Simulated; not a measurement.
A starting guess for TePt:

```xyz
4
Lattice="1.7239 -5.2420 0.0000 1.7239 5.2420 0.0000 0.0000 0.0000 4.3267" Properties=species:S:1:pos:R:3 pbc="T T T"
Te     1.7239    -1.4573     1.0817
Pt     1.7239    -4.3823     1.0817
Te     1.7239     1.4573     3.2450
Pt     1.7239     4.3823     3.2450
```

Q: What pressure and largest force component does PBE in a plane-wave PAW code find here?

A: 10.7 GPa and 1.07 eV/Å.

Q: Cell and atoms are relaxed under the start's symmetry. What changes?

A: The volume grows by 7.8 % and the energy changes by -154 meV/atom; space group Cmcm. Structure at the end of this first relaxation, on a coarse k-mesh:
```xyz
4
Lattice="1.9955 -5.3693 0.0000 1.9955 5.3693 0.0000 0.0000 0.0000 3.9345" Properties=species:S:1:pos:R:3 pbc="T T T"
Te     1.9955    -1.5486     0.9836
Pt     1.9955    -4.2565     0.9836
Te     1.9955     1.5486     2.9509
Pt     1.9955     4.2565     2.9509
```

The start of the workflow was typed in or built on a structure type; neither database checked (COD, Materials Project) lists it. COD files the formula under space group No. 166, 194. Whether it is the stable phase at ambient conditions was not checked. The PBE relaxation kept the symmetry of its start; its stability against distortions is not shown here. The run is not spin-polarised. Spin–orbit coupling is left out wherever it is not named.

Potentials: the later of the program's two PAW sets.
